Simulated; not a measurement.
CsGeI$_{3}$:
```
CsGeI3
1.0
    4.06045     2.34430     3.31604
   -4.06045     2.34430     3.31604
    0.00000    -4.68861     3.31604
Cs Ge I
1 1 3
Direct
  0.09525   0.09525   0.09525
  0.59519   0.59519   0.59519
  0.59523   0.09520   0.59523
  0.09520   0.59523   0.59523
  0.59523   0.59523   0.09520
```

Relaxed with LDA. Special points in fractions of this cell's reciprocal vectors: Γ (0.000, 0.000, 0.000); T (0.500, 0.500, 0.500); H2 (0.500, 0.500, 0.500); H0 (0.500, -0.500, 0.500); L (0.500, 0.000, 0.000); S0 (0.500, -0.500, 0.000); S2 (0.500, 0.000, 0.500); F (0.500, 0.000, 0.500).

**Question.** List the band energies nearest the Fermi level at these points for the unnamed program at the LDA level (PAW).

**Answer.** In eV from the Fermi level of the run's mesh (too low here, see below the table); about four levels below and three above (degenerate sets whole), none deeper than 8.9 eV; points with the same levels are listed once.

| k | below | above |
|---|---|---|
| Γ | -2.13 -2.13 -2.13 -1.78 -1.78 -1.78 | 2.64 3.03 3.03 |
| T | -2.21 -2.21 -1.21 -1.21 -1.21 | 0.12 0.27 0.27 0.27 |
| L | -2.46 -2.06 -2.06 -1.35 | 0.98 4.39 4.41 |
| S0 | -2.61 -2.61 -2.22 -1.24 -0.63 | 0.75 0.75 4.61 |

Space group Pm-3m (cubic perovskite). The first step of the workflow began from a Materials Project structure, measured or hypothetical; the Crystallography Open Database copy checked does not list it. COD files the formula under space group No. 160, so this cell is another polymorph or a model. Whether it is the stable phase at ambient conditions was not checked. Symmetry was held in the LDA relaxation; of distortions, only those at the zone centre were tested, and some modes there are weakly imaginary. Point labels and valley counts follow the cell and symmetry of the run, lower than the named group. The Fermi level was set on a 7×7×7 mesh that misses T, and lies too low: the single level at 0.12 eV at T is the filled top of the valence band, and the small LDA gap lies between it and the threefold level at 0.27 eV. The crystal is no semimetal at this level. Spin–orbit coupling is left out wherever it is not named.

Potentials: the later of the program's two PAW sets.
